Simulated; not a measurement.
This cell of MgSe (rock salt) is off equilibrium:

```
MgSe
1.0
    0.00000     5.47223     5.47223
    2.73611     0.00000     2.73611
    2.73611     2.73611     0.00000
Se Mg
2 2
Direct
  0.96307   0.02462   0.02462
  0.53693   0.97538   0.97538
  0.25000   0.50000   0.50000
  0.75000   0.50000   0.50000
```

Calculation: r2SCAN (plane waves to 500 eV, PAW, scalar-relativistic). k mesh 5×10×10 (Γ-centred), Fermi-Dirac smearing 0.05 eV. Compression counts positive. MgSe was relaxed with its symmetry unable to fall.

Q: What forces act on the atoms (eV/Å, Cartesian)?

A: 
| atom | Fx | Fy | Fz |
|---|---|---|---|
| Se1 | -1.261 | 1.261 | 1.261 |
| Se2 | 1.261 | -1.261 | -1.261 |
| Mg3 | 0.000 | 0.000 | 0.000 |
| Mg4 | 0.000 | 0.000 | 0.000 |

Q: Give the stress tensor in GPa and the pressure.

A: 
```
   1.83     0.48     0.48
   0.48     1.83    -0.48
   0.48    -0.48     1.83
```
The pressure, a third of the trace, is 1.83 GPa.

(A displaced cell: forces are minus the slopes of the energy, force constants its curvatures, and phonons follow from these.)
